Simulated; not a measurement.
LaC$_{2}$:
```
CELL_PARAMETERS angstrom
     -1.97551     1.97551     3.28789
      1.97551    -1.97551     3.28789
      1.97551     1.97551    -3.28789
ATOMIC_POSITIONS crystal
  La 0.00000 0.00000 0.00000
  C  0.40156 0.40156 0.00000
  C  0.59844 0.59844 0.00000
```

Relaxed with PBE. Special points in fractions of this cell's reciprocal vectors: Γ (0.000, 0.000, 0.000); X (0.000, 0.000, 0.500); P (0.250, 0.250, 0.250); N (0.000, 0.500, 0.000); M (0.500, 0.500, -0.500); S (0.340, 0.660, -0.340); S0 (-0.340, 0.340, 0.340); R (-0.181, 0.181, 0.500); G (0.500, 0.500, -0.181).

Problem. List the band energies nearest the Fermi level at these points for DFT-PBE with PAW potentials.

Solution. In eV from the Fermi level; about four levels below and three above (degenerate sets whole), none deeper than 8.9 eV; points with the same levels are listed once.

```tsv
k	below	above
Γ	-3.22 -3.22 -0.11 -0.11	0.59 1.81 2.40
X	-3.60 -3.51 -3.12 -2.20	2.06 2.11 2.15
P	-3.58 -3.58 -2.26 -0.20 -0.20	2.13 2.13 2.39
N	-6.65 -4.92 -4.55 -2.31	1.01 1.45 1.94
M	-3.41 -3.41 -2.74 -0.66	2.19 2.21 2.25 2.25
S	-5.61 -4.64 -4.22 -3.08	1.18 1.52 1.75
R	-4.31 -3.67 -3.20 -0.66	1.82 2.12 2.20
```

Space group I4/mmm (MoSi2 or CaC2 type). The workflow started from an entry of the Crystallography Open Database (COD). Its standing as an ambient phase is unchecked. The PBE relaxation kept the symmetry of its start; whether a distortion lowers the energy is not shown. Spin–orbit coupling is left out wherever it is not named.

Potentials: the later of the program's two PAW sets.
